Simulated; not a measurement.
WN:
```xyz
2
Lattice="0.0000 2.1662 2.1662 2.1662 0.0000 2.1662 2.1662 2.1662 0.0000" Properties=species:S:1:pos:R:3 pbc="T T T"
N      0.0000     0.0000     0.0000
W      2.1662     2.1662     2.1662
```

This is the r²SCAN-relaxed structure.

**Question.** All from the unnamed program at the r²SCAN level (PAW), unless another level is named. Give the electronic character.

**Answer.** metallic (no gap).

**Question.** And the density of states at the Fermi level?

**Answer.** 0.67 states/eV per atom (mean over ±0.08 eV).

**Question.** Give the formation energy from the elements (no fitted shifts).

**Answer.** 0.31 eV/atom.

Space group Fm-3m (rock salt). The cell is a constructed one: a structure type filled with these elements; the Crystallography Open Database files this formula in space group No. 225, but the cells were not matched. Whether it is the stable phase at ambient conditions was not checked. Symmetry was held in the r²SCAN relaxation. At this level the phase is mechanically unstable. No spin polarisation was allowed. Its formation energy is positive at this level, so the cell may be metastable or incomplete. With an odd number of electrons in the cell and no spin polarisation, the count alone makes it a metal. The references are the lowest solids computed at this level, not always the standard phases (solids in place of the gases). Scalar-relativistic: spin–orbit coupling is off unless named, which matters more the heavier the elements.

Potentials: the later of the program's two PAW sets.
